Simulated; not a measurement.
SiO₂ in space group C2/c (No. 15; Si on 8f, O on 8f, O on 4e, O on 4d) at seven volumes, PBEsol in a plane-wave PAW code, shape and atoms relaxed at each. One row is withheld.

```csv
V (Å³/atom),P (GPa),gap on the k-mesh (eV)
13.686,?,?
14.137,0.81,5.78
14.588,0.39,5.73
15.039,0.01,5.68
15.490,-0.28,5.60
15.941,-0.53,5.51
16.393,-0.97,5.48
```

**Question.** Fit the shown pressures and predict the withheld one.

**Answer.** P = (3/2)B₀(x^(7/2) − x^(5/2))[1 + (3/4)(B′ − 4)(x − 1)] with x = (V₀/V)^(2/3). Least squares on the six rows gives V₀ = 15.104 Å³/atom, B₀ = 11.7 GPa, B′ = 0.83. At V = 13.686, x = 1.0679 and P = 1.18 GPa. The run itself gave 1.35 GPa.

**Question.** Do the same for the gap.

**Answer.** A parabola in y = ln(V/V₀) gives E_g = 5.66 + (-2.1)y + (-2)y² eV; at y = -0.0986 that is 5.84 eV. The run gave 5.85 eV.

The first step of the workflow began from a Materials Project structure, measured or hypothetical; the Crystallography Open Database files this formula in space group No. 15, but the cells were not matched. It is not the phase usual at ambient conditions (quartz, space group No. 152 or 154). The cell was relaxed with PBEsol under the symmetry of its start; of distortions, only those at the zone centre were tested.

Potentials: the later of the program's two PAW sets.
